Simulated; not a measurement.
CeO2 (fluorite, Fm-3m), LDA (plane waves, PAW): ε∞ = 7.72, cell volume 38.47 Å³. Infrared-active transverse modes:

```tsv
ω_TO (cm⁻¹)	oscillator strength S_xx (e²/amu)
293.4	1.277
```

**Question.** Compute the static dielectric constant.

**Answer.** Each mode adds (4.921e7/V) S/ω²: 18.98. So ε0 = 26.7.

**Question.** What LO frequency does the Lyddane–Sachs–Teller relation give?

**Answer.** ω_LO = ω_TO √(ε0/ε∞) = 546 cm⁻¹.

Symmetry was held in the LDA relaxation; phonons on a q-mesh show no instability. The run is not spin-polarised. The 4f shell is in the valence. No Hubbard U is applied. Scalar-relativistic: spin–orbit coupling is off unless named, which matters more the heavier the elements.

Potentials: the later of the program's two PAW sets.
